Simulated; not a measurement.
Starting cell, TiAl3 (D022 type, space group I4/mmm):

```yaml
crystal:
  lattice:
    - [-1.92294, 1.92294, 4.30997]
    - [1.92294, -1.92294, 4.30997]
    - [1.92294, 1.92294, -4.30997]
  atoms:
    - { symbol: Al, position: [0.50000, 0.50000, 0.00000] }
    - { symbol: Al, position: [0.75000, 0.25000, 0.50000] }
    - { symbol: Al, position: [0.25000, 0.75000, 0.50000] }
    - { symbol: Ti, position: [0.00000, 0.00000, 0.00000] }
```

In this cell atom 2 (Al, nearest neighbour Al at 2.719 Å; its periodic images, 3.846 Å or more away, move with it) is moved by s towards the nearest neighbour, unit vector (0.707, -0.707, 0.000); all other atoms and the cell stay fixed.

Calculation: PBE (plane waves to 420 eV, PAW, scalar-relativistic). k mesh 14×14×14 (Γ-centred), Fermi-Dirac smearing 0.05 eV. Energies are smeared free energies. With partly filled bands, energies and forces of such displacements shift with the k mesh and the smearing. TiAl3 is run without spin polarisation. TiAl3 was relaxed with its symmetry unable to fall. The zero of ΔE is the undisplaced structure. The last digit holds for this mesh only.

```tsv
s (Å)	ΔE (meV/cell)
-0.540	1240.1
-0.432	735.5
-0.324	withheld
-0.216	165.2
-0.108	40.1
0.000	0.0
0.108	40.1
0.216	165.2
0.324	withheld
0.432	735.5
0.540	1240.1
```

Q: Fit an even polynomial form (powers 2, 4, 6) to the given rows and predict ΔE at s = -0.324.

A: Least squares on the 9 given rows: ΔE = (3411)·s² + (2762)·s⁴ + (432.0)·s⁶, in meV/cell with s in Å; root-mean-square residual 0.07 meV/cell. At -0.324 the fit gives 389.0 meV/cell; the calculation gives 389.0 meV/cell, the same to the digits shown. The quadratic term alone would give 358.1 meV/cell.

(A displaced cell: forces are minus the slopes of the energy, force constants its curvatures, and phonons follow from these.)
